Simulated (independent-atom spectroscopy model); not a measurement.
Calculated: angle-resolved photoelectron peak ratio of a uniform film on a substrate, with effective attenuation lengths from TPP-2M inelastic mean free paths (nominal band gaps) corrected for elastic scattering by the single-scattering albedo, Dirac-Hartree-Slater cross sections, magic-angle geometry in the dipole approximation. Angles are from the surface normal. Film SnO₂ (6.8 g/cm³) on MgO (3.58 g/cm³), photon energy 5414.7 eV, peaks Sn 2p3/2 (film) and Mg 1s (substrate).

Attenuation lengths: 2.06 nm for the film peak in the film, 5.00 nm for the substrate peak in the film and 7.19 nm in the substrate.

Question: The model is R = R∞·[1 − exp(−d/(L_f cos θ))]/exp(−d/(L_s cos θ)), with L_f and L_s the lengths of the film and substrate peaks in the film, and R∞ = 1.726 the ratio of the two bulk signals. How thick is the film?

```
emission angle (°)  film/substrate ratio
                 0                 0.330
                10                 0.335
                20                 0.351
                30                 0.380
                40                 0.429
                45                 0.464
                50                 0.509
                55                 0.570
```

Answer: d = 0.40 nm. At normal emission 1 − exp(−d/L_f) = 0.176 and exp(−d/L_s) = 0.923, which gives R ≈ 0.330.
